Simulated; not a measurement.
A starting guess for Cu2Te:

```
CELL_PARAMETERS angstrom
      6.14119     0.00000     0.00000
      0.00000     6.14119     0.00000
      0.00000     0.00000     6.14119
ATOMIC_POSITIONS crystal
  Cu 0.75000 0.75000 0.75000
  Cu 0.75000 0.25000 0.25000
  Cu 0.25000 0.75000 0.25000
  Cu 0.25000 0.25000 0.75000
  Te 0.00000 0.00000 0.00000
  Te 0.50000 0.50000 0.50000
```

Q: What pressure does PBE (plane waves, PAW) find here?

A: -5.5 GPa.

Q: Cell and atoms are relaxed under the start's symmetry. What changes?

A: The volume shrinks by 22.1 % and the energy changes by -186 meV/atom; space group Pn-3m. Structure at the end of this first relaxation, on a coarse k-mesh:
```
CELL_PARAMETERS angstrom
      5.65170     0.00000     0.00000
      0.00000     5.65170     0.00000
      0.00000     0.00000     5.65170
ATOMIC_POSITIONS crystal
  Cu 0.75000 0.75000 0.75000
  Cu 0.75000 0.25000 0.25000
  Cu 0.25000 0.75000 0.25000
  Cu 0.25000 0.25000 0.75000
  Te 0.00000 0.00000 0.00000
  Te 0.50000 0.50000 0.50000
```

The cell is a constructed one: a structure type filled with these elements; neither database checked (COD, Materials Project) lists it. Its standing as an ambient phase is unchecked. The PBE relaxation kept the symmetry of its start; its stability against distortions is not shown here. The run is not spin-polarised. Spin–orbit coupling is left out wherever it is not named.

Potentials: the later of the program's two PAW sets.
